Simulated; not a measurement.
A starting guess for LaN:

```xyz
2
Lattice="0.0000 2.8396 2.8396 2.8396 0.0000 2.8396 2.8396 2.8396 0.0000" Properties=species:S:1:pos:R:3 pbc="T T T"
N      1.4198     1.4198     1.4198
La     0.0000     0.0000     0.0000
```

**Question.** What pressure does plane-wave PAW PBE find here?

**Answer.** -2.8 GPa.

**Question.** Cell and atoms are relaxed under the start's symmetry. What changes?

**Answer.** The volume shrinks by 3.4 % and the energy changes by -7 meV/atom; space group F-43m. Structure at the end of this first relaxation, on a coarse k-mesh:
```xyz
2
Lattice="0.0000 2.8070 2.8070 2.8070 0.0000 2.8070 2.8070 2.8070 0.0000" Properties=species:S:1:pos:R:3 pbc="T T T"
N      1.4035     1.4035     1.4035
La     0.0000     0.0000     0.0000
```

The start of the workflow was typed in or built on a structure type; neither database checked (COD, Materials Project) lists it. COD files the formula under space group No. 225, so this cell is another polymorph or a model. Its standing as an ambient phase is unchecked. Symmetry was held in the PBE relaxation; whether a distortion lowers the energy is not shown. Spin–orbit coupling is left out wherever it is not named.

Potentials: the earlier of the program's two PAW sets.
